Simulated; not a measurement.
rocksalt-structured AcS

Level of theory: DFT, r²SCAN, scalar-relativistic, no spin polarisation; plane waves to 600 eV with PAW datasets, Γ-centred 10×10×10 mesh, 0.05 eV Gaussian smearing. The datasets are the program's generated set soft_2.

```yaml
crystal:
  lattice:
    - [0.00000, 3.05022, 3.05022]
    - [3.05022, 0.00000, 3.05022]
    - [3.05022, 3.05022, 0.00000]
  atoms:
    - { symbol: Ac, position: [0.50000, 0.50000, 0.50000] }
    - { symbol: S, position: [0.00000, 0.00000, 0.00000] }
```

The start was a prototype's sites filled with these elements, not a measured cell.

The cell above was scaled in volume, its shape and atoms being fixed by the lattice's symmetry. Energies are counted from the cell above.

| V (Å³/atom) | ΔE (meV/atom) | P from the stress (GPa) |
| --- | --- | --- |
| 27.243 | 11.47 | 3.42 |
| 27.811 | 2.66 | 1.59 |
| 28.379 | 0.00 | -0.06 |
| 28.946 | 2.86 | -1.53 |
| 29.514 | 10.67 | -2.85 |
| 30.365 | 30.43 | -4.55 |

Q: Do the energies and the pressures agree? Compare −ΔE/ΔV between neighbouring points (1 meV/Å³ = 0.1602 GPa) with the mean of their pressures.

A: 
```csv
interval (Å³/atom),−ΔE/ΔV (GPa),mean P (GPa)
27.24 to 27.81,2.5,2.5
27.81 to 28.38,0.8,0.8
28.38 to 28.95,-0.8,-0.8
28.95 to 29.51,-2.2,-2.2
29.51 to 30.37,-3.7,-3.7
```
They differ by 0.02 GPa at most.

Q: What do the two routes give for V0, B0 and B0′?

A: A third-order Birch–Murnaghan fit of the energies: V0 = 28.36 Å³/atom, B0 = 78 GPa, B0′ = 4.7. A polynomial of P in ln V, with B = −dP/d ln V at P = 0: V0 = 28.36 Å³/atom, B0 = 78 GPa, B0′ = 4.5.

B0·V0 = 78.0 GPa × 28.36 Å³ = 13.81 eV/atom sets the scale: near the minimum ΔE ≈ ½ B0 V0 x², with x = V/V0 − 1, and a pressure of 0.8 GPa squeezes the volume by about 1 %. At the ends of the curve: x = −3.9 % predicts 10.6 meV/atom and the run gives 11.5; x = +7.1 % predicts 34.6 meV/atom and the run gives 30.4. Compression costs more and expansion less than the parabola says, since the crystal stiffens as it shrinks; B0′ measures that.

For elements this heavy, spin–orbit coupling would shift levels and gaps; it isn't included here. The cell is a metal with an odd number of electrons, and spin polarisation wasn't tried.

Time and hardware: 6 of the runs behind this (r2SCAN single point; inputs of 2 atoms) needed 7.1 to 25 s of wall time each (median 7.6 s), on 2 threads of Arm Neoverse V1. Launch command: `dft run input.yaml --threads 2 --pin off --max-ram 3072MiB --backend cpu --events-out ev --progress --plain --runs-dir out`. The hosts were shared, and the program was a development build.
